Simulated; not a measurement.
Method: LDA, scalar-relativistic; no spin polarisation; PAW, 600 eV, Γ-centred 10×10×4 mesh, 0.05 eV Gaussian smearing. The datasets are the program's generated set soft_2.

The calculation on LaX, where X is one element, gave:

```
Space group                                           : P6_3/mmc (No. 194)
Conventional cell                                     : a = 3.936 Å, b = 3.936 Å, c = 9.779 Å, α = 90.00°, β = 90.00°, γ = 120.00°
Volume                                                : 32.80 Å³/atom
Band gap                                              : zero (metallic)
Density of states at the Fermi level                  : 0.45 states/(eV·atom)
f electrons (orthogonalised atomic orbitals)          : La 0.19
Formation energy from the elements (0 K, uncorrected) : -0.94 eV/atom
```

Sites: La on 2a, X on 2c.

Which element is X?
A. Fr
B. Bi
C. At

C. X is At, so the compound is LaAt.

The cell came from substitution into a structure type; whether the compound takes it is for experiment to say.

For elements this heavy, spin–orbit coupling would shift levels and gaps; it isn't included here. The cutoff lies a little under the one recommended for one of the datasets.

The LDA single point behind this (4 atoms in its input) needed 62 s of wall time on 4 threads (processor not recorded). Command: `dft run input.yaml --threads 4 --pin off --max-ram 4096MiB --backend cpu --events-out ev --progress --plain --runs-dir out`. The program was a development build.
